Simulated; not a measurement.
CdSe (P6_3mc), relaxed and computed with several functionals (plane waves, PAW).

```csv
functional,a (Å),c (Å),V (Å³/atom),gap (eV),B₀ by P(V) fit (GPa)
r²SCAN,4.339,14.160,28.85,1.07,51.4
PBE,4.382,14.308,29.74,0.52,44.7
LDA,4.248,13.878,27.11,0.43,57.8
HSE06,___,___,___,___,___
```

Complete the blanks.


- HSE06, a (Å): 4.347
- HSE06, c (Å): 14.181
- HSE06, V (Å³/atom): 29.00
- HSE06, gap (eV): 1.50
- HSE06, B₀ by P(V) fit (GPa): 50.2

Built on a structure type that need not be the filed one of that space group: CdSe, P6_3mc (Cd on 2a, Cd on 2b, Se on 2a, Se on 2b). Not the usual ambient phase: CdSe, P6_3mc (Cd on 2a, Cd on 2b, Se on 2a, Se on 2b). All cells were relaxed under the symmetry of their starts (and spin orders); stability against distortions was not tested throughout. Spin–orbit coupling is left out wherever it is not named.

Potentials: the later of the program's two PAW sets.

The program is a plane-wave DFT code.
